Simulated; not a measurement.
Relaxed-ion elastic tensor of Si in space group R-3 (No. 148; Si on 18f, Si on 6c) in GPa (Voigt order), PBEsol in a plane-wave PAW code; density 2.63 g/cm³, 17.74 Å³ per atom.

```tsv
	1	2	3	4	5	6
1	177	48.7	44.6	8.7	-10.1	0.0
2	48.7	177	44.6	-8.7	10.1	0.0
3	44.6	44.6	144	0.0	0.0	0.0
4	8.7	-8.7	0.0	61.5	0.0	10.1
5	-10.1	10.1	0.0	0.0	61.5	8.7
6	0.0	0.0	0.0	10.1	8.7	64.3
```

Task: Is the crystal mechanically stable?

Result: Yes: the smallest eigenvalue of C is 49.5 GPa.

Task: Work out the Voigt, Reuss and Hill averages.

Result: K_V = 86.0, K_R = 85.1, K_H = 85.6; G_V = 61.5, G_R = 59.0, G_H = 60.3 GPa.

Task: Give Young's modulus, Poisson's ratio, Pugh's ratio and the universal anisotropy index.

Result: E = 9KG/(3K + G) = 146 GPa; ν = 0.21; K/G = 1.42 (brittle by the Pugh limit of 1.75); A_U = 5G_V/G_R + K_V/K_R − 6 = 0.22.

Task: Estimate the sound speeds and the Debye temperature.

Result: v_l = √((K + 4G/3)/ρ) = 7940 m/s, v_t = √(G/ρ) = 4790 m/s, mean 5290 m/s; Θ = (h/k)(3n/4πV)^(1/3) v_m = 604 K.

Task: Solve the Christoffel equation for the three sound speeds along x, y, z.

Result: Eigenvalues of C_ijkl n_j n_l equal ρv². In km/s, slowest first: x 4.52, 5.21, 8.23; y 4.46, 5.26, 8.23; z 4.84, 4.84, 7.39.

Task: How much does each axis shrink under pressure?

Result: Linear compressibilities β_i = Σ_j S_ij (j = 1 to 3): x 3.5, y 3.5, z 4.8 per TPa.

The first step of the workflow began from a Materials Project structure, measured or hypothetical; the Crystallography Open Database copy checked does not list it. It is not the phase usual at ambient conditions (space group No. 227). The PBEsol relaxation kept the symmetry of its start; whether a distortion lowers the energy is not shown. As this level gives no gap, shear constants depend on the k-mesh and smearing (Fermi–Dirac, 0.1 eV here).

Potentials: the later of the program's two PAW sets.
